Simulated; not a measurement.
AgI:
```
AgI
1.0
    0.00000     2.99262     2.99262
    2.99262     0.00000     2.99262
    2.99262     2.99262     0.00000
Ag I
1 1
Direct
  0.00000   0.00000   0.00000
  0.50000   0.50000   0.50000
```

x, y and z are the axes in which the lattice vectors are written.

### Question
Give the high-frequency dielectric tensor and the Born effective charge tensors of the independent atoms from DFPT, plane-wave PAW PBEsol.

### Answer

ε∞:
```
8.28  0.00  0.00
0.00  8.28  0.00
0.00  0.00  8.28
```
Z* of atom 1 (Ag), rows: field, columns: displacement, in e:
```
1.65  0.00  0.00
0.00  1.65  0.00
0.00  0.00  1.65
```
Z* of atom 2 (I), rows: field, columns: displacement, in e:
```
-1.65   0.00   0.00
 0.00  -1.65   0.00
 0.00   0.00  -1.65
```

Space group Fm-3m (rock salt). This is a known high-pressure phase of the composition, computed here at zero pressure and temperature. The PBEsol relaxation kept the symmetry of its start; its stability against distortions is not shown here. The run is not spin-polarised. Scalar-relativistic: spin–orbit coupling is off unless named, which matters more the heavier the elements.

Potentials: the later of the program's two PAW sets.
